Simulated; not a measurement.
The relaxed structure here is a generated cell of Mg: the first start was made by placing the elements on the sites of a structure type, and the end was not matched to a known phase here, so it may be hypothetical. Known forms of Mg include space group No. 194.

A relaxed structure of Mg. Space group Pm-3n (No. 223). Calculation: r2SCAN (plane waves to 500 eV, PAW, scalar-relativistic).

```cif
data_Mg8
_chemical_formula_sum 'Mg8'
_space_group_name_H-M_alt 'P 1'
_space_group_IT_number 1
_cell_length_a 5.69175
_cell_length_b 5.69175
_cell_length_c 5.69175
_cell_angle_alpha 90.000
_cell_angle_beta 90.000
_cell_angle_gamma 90.000
loop_
_space_group_symop_operation_xyz
  'x, y, z'
loop_
_atom_site_label
_atom_site_type_symbol
_atom_site_fract_x
_atom_site_fract_y
_atom_site_fract_z
_atom_site_occupancy
Mg1 Mg 0.25000 0.00000 0.50000 1
Mg2 Mg 0.75000 0.00000 0.50000 1
Mg3 Mg 0.00000 0.50000 0.25000 1
Mg4 Mg 0.00000 0.50000 0.75000 1
Mg5 Mg 0.50000 0.25000 0.00000 1
Mg6 Mg 0.50000 0.75000 0.00000 1
Mg7 Mg 0.00000 0.00000 0.00000 1
Mg8 Mg 0.50000 0.50000 0.50000 1
```

- Volume per atom = 23.05 Å³
- Band gap = zero (metallic)
- Density of states at the Fermi level = about 0.34 states/eV/atom (0.05 eV Fermi–Dirac broadening, 8×8×8 k-mesh)
- Shortest distances = Mg–Mg 2.85 Å
- k-mesh = 8×8×8

Band energies at high-symmetry points (eV from the Fermi level; labels of this space group; no spin-orbit coupling), from −5 eV up to 1.8 eV:

| point | energies |
|---|---|
| Γ | -2.51 -2.51 -2.51 -2.49 -2.49 -2.48 1.63 1.63 1.63 1.70 1.70 |
| X | -1.53 -1.53 -1.51 -1.51 -1.17 -1.17 -1.07 -1.07 |
| M | -4.89 -4.88 -4.88 -4.88 -0.77 -0.43 -0.43 -0.28 -0.06 0.15 0.15 0.63 |
| R | -3.68 -3.68 -3.68 -3.68 -3.68 -3.68 -3.66 -3.66 |

No spin polarisation in the result.

The run could not lose the symmetry of its start: the end is stationary, and may be a saddle point rather than a minimum.

All atoms sit on sites fixed by symmetry, so only the cell could relax.
